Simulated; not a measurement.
The relaxed structure here is a generated cell of TiOs: the first start was made by a random draw of sites in a space group, and the end was not matched to a known phase here, so it may be hypothetical.

A relaxed structure of TiOs. Space group P-6m2 (No. 187). Level of theory: PBE (plane waves to 420 eV, PAW, scalar-relativistic).

```xyz
6
Lattice="7.3784 0.0000 0.0000 -3.6892 6.3899 0.0000 0.0000 0.0000 2.8443" Properties=species:S:1:pos:R:3 pbc="T T T"
Os     0.0000     0.0000     0.0000
Os     0.0000     4.2599     1.4222
Os     3.6892     2.1300     1.4222
Ti    -1.9599     5.3915     1.4222
Ti     0.0000     1.9968     1.4222
Ti     1.9599     5.3915     1.4222
```

For TiOs, the volume per atom is 22.35 Å³. The band gap is no gap (metallic) and the density of states at the Fermi level comes out as about 1.5 states/eV/atom (0.05 eV Fermi–Dirac broadening, 8×8×16 k-mesh). The shortest distances comes out as Os–Ti 2.26 Å; Os–Os 2.84 Å; Ti–Ti 2.84 Å and the k-mesh is 8×8×16.

Band energies at high-symmetry points (eV from the Fermi level; labels of this space group; no spin-orbit coupling), from −5 eV up to 1.1 eV:

| point | energies |
|---|---|
| Γ | -4.05 -3.57 -3.57 -3.38 -2.90 -2.90 -2.41 -2.11 -2.11 -1.80 -1.80 -1.65 -0.54 -0.54 -0.05 -0.05 0.17 0.17 0.98 0.98 |
| M | -4.49 -3.99 -3.35 -3.28 -3.16 -3.02 -2.82 -2.14 -1.79 -1.77 -1.58 -0.91 -0.77 -0.56 -0.52 -0.12 0.08 0.18 0.99 0.99 1.01 |
| K | -4.30 -4.27 -3.35 -3.14 -3.13 -3.01 -2.99 -2.48 -1.76 -1.56 -1.40 -0.96 -0.75 -0.57 -0.56 -0.06 0.04 0.44 0.98 0.99 0.99 |
| A | -3.97 -3.97 -3.71 -3.71 -3.31 -2.97 -2.77 -2.77 -2.49 -2.49 -1.67 -1.67 -0.86 -0.79 -0.18 -0.18 0.19 0.25 0.25 |
| L | -4.26 -4.12 -3.97 -3.80 -3.03 -2.76 -2.53 -2.40 -2.11 -1.84 -1.74 -1.61 -1.06 -0.85 -0.13 -0.09 -0.07 -0.04 0.14 0.19 0.99 1.06 |
| H | -4.22 -4.21 -3.96 -3.85 -2.85 -2.81 -2.74 -2.25 -1.95 -1.82 -1.71 -1.61 -1.05 -0.58 -0.47 -0.26 -0.16 -0.01 0.08 0.52 0.83 0.88 |

The calculation was run without spin polarisation, so a magnetic state is not ruled out.

The run could not lose the symmetry of its start, so the end can be a saddle point.
